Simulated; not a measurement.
**ThSi2-type CmSi2**

Level of theory: DFT, PBE, scalar-relativistic, collinear spin; plane waves to 420 eV with PAW datasets, Γ-centred 10×10×10 mesh, 0.05 eV Gaussian smearing; PAW files: the program's generated set soft_2.

```
Cm Si
1.0
    -2.03116    2.03116    7.00836
     2.03116   -2.03116    7.00836
     2.03116    2.03116   -7.00836
Cm Si
2 4
Direct
  0.00000 0.00000 0.00000
  0.75000 0.25000 0.50000
  0.41667 0.41667 0.00000
  0.16667 0.66667 0.50000
  0.33333 0.83333 0.50000
  0.58333 0.58333 0.00000
```

The start was a prototype's sites filled with these elements; the Crystallography Open Database holds the compound in this structure.

Magnetic state: ferromagnetic, site spin moments Cm 6.48; Si -0.07 μB.

The run above is the reference. The same cell was run again with other input settings; several of them aren't fit for production, so the rows show the settings' effect and aren't properties of the material.

| keys changed | outcome | ΔE (meV/atom) | P (GPa) | gap on the mesh (eV) | cell moment (μB) | largest force component (eV/Å) | SCF iterations | rough core-seconds | new warnings |
| --- | --- | --- | --- | --- | --- | --- | --- | --- | --- |
| none (reference) | converged | 0.0 | 0.0 | metal | 12.77 | 0.005 | – | – | – |
| scf.eigensolver.kind: "davidson"; basis.precision: "f64"; kpoints.mp_grid.grid: [10, 10, 10] → [12, 12, 12] | converged | -0.9 | 0.1 | metal | 12.81 | 0.013 | 11 | 130 | – |
| basis.ecutwfc: 420 → "300 eV"; scf.initial_density.chi_scale: 0.1; basis.ecutrho_ratio: 4 → 8 | converged | 114.7 | 0.1 | metal | 12.74 | 0.008 | 10 | 40 | cutoff below recommended |
| kpoints.mp_grid.grid: [10, 10, 10] → [7, 7, 7]; basis.ecutwfc: 420 → "600 eV" | converged | -3.1 | -0.1 | metal | 12.69 | 0.009 | 10 | 40 | – |
| hamiltonian.hubbard: {"sites": [{"species": "Cm", "l": "f", "u_eff": 2.0}], "double_counting": "fll"}; scf.occupations.method: "gaussian" → "methfessel_paxton"; scf.occupations.width: 0.05 → 0.025 | converged | – | 2.1 | metal | 13.44 | 0.032 | 9 | 80 | filled band counts differ across k points |

ΔE is the energy with the smearing extrapolated to zero. It is left out where the change alters the Hamiltonian or the spin treatment. The varied runs start from atomic densities (corrected by the program's trained start where that serves), with the default search for lower states unless a row changes it, while the reference went on from a saved state, so a magnet may end in another state whatever the setting.

(1) What happens with these changes: basis.ecutwfc: 420 → "550 eV"?

(2) What happens with these changes: hamiltonian.pseudopotentials: {"kind": "paw", "source": "jth"}; scf.initial_density.chi_scale: 0.3; hamiltonian.hubbard: {"sites": [{"species": "Cm", "l": "f", "u_eff": 6.0}], "double_counting": "amf"}?

Answers:

(1) outcome converged, ΔE (meV/atom) -1.6, P (GPa) 0.0, gap on the mesh (eV) metal, cell moment (μB) 12.77, largest force component (eV/Å) 0.005, SCF iterations 10, rough core-seconds 110.

(2) outcome refused, SCF iterations 0, rough core-seconds 0.1.

3 further runs (cut off, refused for memory, with changed atoms or starts, or in doubt) are left out.

Of the reference: Without a U the 5f levels of Cm lie too near the Fermi level, so their share of the states there, and what hangs on it, is overstated. These numbers lack spin–orbit coupling. The run wasn't fully tested for a lower electronic state. Site moments are of spin, integrated over atomic spheres. The relaxed cell is 7 % larger in volume than the cell of this structure in the Crystallography Open Database (17.96 Å³/atom, 1983).

Hardware for the timed run behind this: 4 threads of Intel Xeon 6975P-C (Granite Rapids). The host was shared, and the program was a development build.
